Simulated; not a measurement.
## Perturbing HfTl2PbS4

Base: a measured structure from the Crystallography Open Database (COD), its atoms then relaxed with PBE in this cell.

```xyz
16
Lattice="7.7348 -4.1128 0.0000 7.7348 4.1128 0.0000 -2.2140 0.0000 6.3345" Properties=species:S:1:pos:R:3 pbc="T T T"
Hf    7.1813   -3.1159    1.5836
Hf    6.0743    3.1159    4.7509
Tl   11.0767   -1.0361    1.4625
Tl    3.2859   -1.0361    1.7047
Tl    2.1789    1.0361    4.8720
Tl    9.9697    1.0361    4.6298
Pb    7.1813    1.0126    1.5836
Pb    6.0743   -1.0126    4.7509
S     9.2178   -3.2742    0.0222
S     5.1447   -3.2742    3.1451
S     4.0377    3.2742    6.3123
S     8.1108    3.2742    3.1895
S     8.3631   -1.3386    2.9360
S     5.9994   -1.3386    0.2313
S     4.8924    1.3386    3.3986
S     7.2561    1.3386    6.1032
```

Sites (sets of like atoms) are named by element and the number of their first atom in this list.

Method: Kohn–Sham DFT, PBE, plane waves and PAW, scalar-relativistic, 420 eV cutoff, Γ-centred 4×4×5 k-points, Fermi–Dirac smearing 0.02 eV.

**Question.** Variant: atom 12 (S) moved by 0.10 Å along (0.069, -0.019, 0.070) Å. What happens to the gradients (10²¹ V/m²)?

**Answer.** 

```json
{"site": "Hf1", "atoms": "1", "V_zz base": "1.81", "η base": "0.32", "V_zz variant": "4.19", "η variant": "0.62"}
{"site": "Hf2", "atoms": "2", "V_zz base": "1.81", "η base": "0.32", "V_zz variant": "2.82", "η variant": "0.41"}
{"site": "Tl4", "atoms": "4", "V_zz base": "-7.04", "η base": "0.96", "V_zz variant": "-7.02", "η variant": "0.98"}
{"site": "Tl5", "atoms": "5", "V_zz base": "-7.04", "η base": "0.96", "V_zz variant": "-7.34", "η variant": "0.73"}
{"site": "Tl6", "atoms": "6", "V_zz base": "-7.04", "η base": "0.96", "V_zz variant": "-6.91", "η variant": "0.88"}
{"site": "Pb7", "atoms": "7", "V_zz base": "5.09", "η base": "0.32", "V_zz variant": "5.37", "η variant": "0.61"}
{"site": "Pb8", "atoms": "8", "V_zz base": "5.09", "η base": "0.32", "V_zz variant": "5.07", "η variant": "0.33"}
{"site": "S9", "atoms": "9", "V_zz base": "3.22", "η base": "0.27", "V_zz variant": "3.31", "η variant": "0.27"}
{"site": "S10", "atoms": "10", "V_zz base": "3.22", "η base": "0.27", "V_zz variant": "3.04", "η variant": "0.42"}
{"site": "S11", "atoms": "11", "V_zz base": "3.22", "η base": "0.27", "V_zz variant": "3.30", "η variant": "0.23"}
{"site": "S12", "atoms": "12", "V_zz base": "3.22", "η base": "0.27", "V_zz variant": "2.96", "η variant": "0.45"}
{"site": "S14", "atoms": "14", "V_zz base": "-3.27", "η base": "0.61", "V_zz variant": "-2.99", "η variant": "0.66"}
{"site": "S15", "atoms": "15", "V_zz base": "-3.27", "η base": "0.61", "V_zz variant": "-3.27", "η variant": "0.61"}
{"site": "S16", "atoms": "16", "V_zz base": "-3.27", "η base": "0.61", "V_zz variant": "-3.23", "η variant": "0.60"}
```

The largest change of V_zz along a kept axis is on Hf2, from 1.81 to 2.82. The whole tensor moves most on Hf1, by 4.76 along its most changed direction. In per cent, |V_zz| changes by +56 on Hf, -2 to +4 on Tl, 0 to +6 on Pb, -8 to +3 on S (all sites that start above 0.5, bar those whose gradient vanishes or changes sign or whose main axis turns by over 40°). Where |V_zz| stays above 0.1 and the axes keep their order, η moves most on Pb7, from 0.32 to 0.61. On Hf1 the largest principal value lies along another axis in the second run, so the two V_zz can't be compared directly. The table leaves out 2 of the 16 sites, with |V_zz| up to 7.06; their tensors move by 0.08 at most along any direction. The statements above cover all sites. The number of symmetry-distinct sites goes from 5 to 16.

Spin–orbit coupling is left out, which by the program's warning shifts gradients at and beside heavy atoms such as Pb and Tl by some per cent, and by up to a factor of two.
For the variant: The atoms aren't relaxed after the move (largest force 0.5 eV/Å).

Cost: of two timed runs behind this (inputs of 16 atoms), the shorter took 3.4 min of wall time and the longer 4.4 min, on one thread of Arm Neoverse V2. Launch command: `dft run input.yaml --threads 1 --pin off --max-ram 3072MiB --backend cpu --events-out ev --progress --plain --runs-dir out`. The hosts were shared, and the program was a development build.
